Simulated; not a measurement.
GaMo2N: computed property card

GaMo2N:
```
GaMo2N
1.0
    2.87283     0.00000     0.00000
   -1.43641     2.48794     0.00000
    0.00000     0.00000    14.42501
Ga Mo N
2 4 2
Direct
  0.33333   0.66667   0.75000
  0.66667   0.33333   0.25000
  0.33333   0.66667   0.09562
  0.66667   0.33333   0.59562
  0.66667   0.33333   0.90438
  0.33333   0.66667   0.40438
  0.00000   0.00000   0.00000
  0.00000   0.00000   0.50000
```

Space group P6_3/mmc (No. 194); conventional cell a = 2.8728 Å, b = 2.8728 Å, c = 14.4250 Å, α = 90.00°, β = 90.00°, γ = 120.00°.

Method: plane-wave PAW PBE. Geometry: relaxed at this level of theory. Other levels are named where they apply.

**Cell and energy**

```
Item                                                           Value
-----------------------------------------------------  -------------
Volume per atom                                             12.89 Å³
Density                                                   8.88 g/cm³
Formation energy from the elements (no fitted shifts)  -0.14 eV/atom
```

**Electronic structure**

```
Property                                                                     Value
------------------------------------  --------------------------------------------
Electronic character                                             metallic (no gap)
Density of states at the Fermi level  0.88 states/eV per atom (mean over ±0.08 eV)
```

**Magnetism**

```
Quantity                                           Value
--------------  ----------------------------------------
Magnetic order  non-magnetic (starting moments vanished)
```

**Mechanics**

```
Property                              Value
----------------------------------  -------
Bulk modulus (Birch–Murnaghan fit)  203 GPa
Pressure derivative B′                  6.7
```

The start of the workflow was typed in or built on a structure type; neither database checked (COD, Materials Project) lists it. Whether it is the stable phase at ambient conditions was not checked. Symmetry was held in the PBE relaxation; whether a distortion lowers the energy is not shown. The workflow began spin-polarised and lost its moments. The references are the lowest solids computed at this level, not always the standard phases (solids in place of the gases). Scalar-relativistic: spin–orbit coupling is off unless named, which matters more the heavier the elements.

Potentials: the earlier of the program's two PAW sets.
